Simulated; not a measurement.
Starting cell, CaTiO3 (cubic perovskite):

```xyz
10
Lattice="7.7648 0.0000 0.0000 3.8824 3.8824 0.0000 0.0000 0.0000 3.8824" Properties=species:S:1:pos:R:3 pbc="T T T"
Ca     0.0000     0.0000     0.0000
Ca     3.8824     0.0000     0.0000
Ti     1.9412     1.9412     1.9412
Ti     5.8236     1.9412     1.9412
O      7.7648     1.9412     1.9412
O      3.8824     1.9412     1.9412
O      1.9412     1.9412     0.0000
O      5.8236     1.9412     0.0000
O      1.9412     0.0000     1.9412
O      5.8236     0.0000     1.9412
```

A phonon eigenvector at M = (0.5, 0.5, 0.0) is frozen into this cell: atom i moves by Q times the vector below, so Q is the largest atomic displacement, in Å. The cell is held. (q is in reciprocal vectors of the primitive cell; the cell shown is doubled to hold the pattern.)

```tsv
atom	x	y	z
O5	0.000	1.000	0.000
O6	0.000	-1.000	0.000
O9	-1.000	0.000	0.000
O10	1.000	0.000	0.000
```

Atoms not listed stay in place.

Calculation: PBE (plane waves to 420 eV, PAW, scalar-relativistic). k mesh 9×9×9 (Γ-centred), Fermi-Dirac smearing 0.05 eV. E stands for the smeared free energy. Stress and pressure are positive under compression. CaTiO3 is run without spin polarisation. CaTiO3 was relaxed with its symmetry unable to fall. The PAW data are the program's earlier set. This is a high-temperature form of CaTiO3. ΔE is measured from the undisplaced structure.

```json
[
 {"Q (Å)": "-0.660", "ΔE (meV/cell)": "311", "P (GPa)": "-4.02", "−dE/dQ from forces (eV/Å)": "6.411"},
 {"Q (Å)": "-0.550", "ΔE (meV/cell)": "___", "P (GPa)": "-3.82", "−dE/dQ from forces (eV/Å)": "2.764"},
 {"Q (Å)": "-0.440", "ΔE (meV/cell)": "-343", "P (GPa)": "-3.01", "−dE/dQ from forces (eV/Å)": "0.364"},
 {"Q (Å)": "-0.330", "ΔE (meV/cell)": "-302", "P (GPa)": "-1.96", "−dE/dQ from forces (eV/Å)": "-0.936"},
 {"Q (Å)": "-0.220", "ΔE (meV/cell)": "-172", "P (GPa)": "-0.96", "−dE/dQ from forces (eV/Å)": "___"},
 {"Q (Å)": "-0.110", "ΔE (meV/cell)": "-49", "P (GPa)": "-0.25", "−dE/dQ from forces (eV/Å)": "-0.856"},
 {"Q (Å)": "0.000", "ΔE (meV/cell)": "0", "P (GPa)": "0.00", "−dE/dQ from forces (eV/Å)": "0.000"},
 {"Q (Å)": "0.110", "ΔE (meV/cell)": "-49", "P (GPa)": "-0.25", "−dE/dQ from forces (eV/Å)": "0.856"},
 {"Q (Å)": "0.220", "ΔE (meV/cell)": "-172", "P (GPa)": "-0.96", "−dE/dQ from forces (eV/Å)": "___"},
 {"Q (Å)": "0.330", "ΔE (meV/cell)": "-302", "P (GPa)": "-1.96", "−dE/dQ from forces (eV/Å)": "0.936"},
 {"Q (Å)": "0.440", "ΔE (meV/cell)": "-343", "P (GPa)": "-3.01", "−dE/dQ from forces (eV/Å)": "-0.364"},
 {"Q (Å)": "0.550", "ΔE (meV/cell)": "___", "P (GPa)": "-3.82", "−dE/dQ from forces (eV/Å)": "-2.764"},
 {"Q (Å)": "0.660", "ΔE (meV/cell)": "311", "P (GPa)": "-4.02", "−dE/dQ from forces (eV/Å)": "-6.411"}
]
```

Question: What belongs in the gaps?

Answer: 
- -0.550, ΔE (meV/cell): -182
- -0.220, −dE/dQ from forces (eV/Å): -1.276
- 0.220, −dE/dQ from forces (eV/Å): 1.276
- 0.550, ΔE (meV/cell): -182

(A displaced cell: forces are minus the slopes of the energy, force constants its curvatures, and phonons follow from these.)
